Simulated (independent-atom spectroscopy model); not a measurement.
Angle-resolved photoemission from 0.45 nm Ag on Si

Simulated: angle-resolved photoelectron peak ratio of a uniform film on a substrate, with effective attenuation lengths from TPP-2M inelastic mean free paths (nominal band gaps) corrected for elastic scattering by the single-scattering albedo, Dirac-Hartree-Slater cross sections, magic-angle geometry in the dipole approximation. Angles are from the surface normal. Film Ag (9.67 g/cm³) on Si (2.33 g/cm³), photon energy 1486.7 eV, peaks Ag 3d5/2 (film) and Si 2s (substrate).

Attenuation lengths: 1.31 nm for the film peak in the film, 1.52 nm for the substrate peak in the film and 2.75 nm in the substrate.

The ratio is R = R∞·[1 − exp(−d/(L_f cos θ))]/exp(−d/(L_s cos θ)), with L_f and L_s the first two lengths and R∞ = 5.651 the ratio of the bulk signals, which holds the third.

```
emission angle (°)  film/substrate ratio
                 0                  2.21
                10                  2.25
                20                  2.37
                30                  2.61
                40                  3.01
                45                  3.31
                50                  3.71
                55                  4.27
```
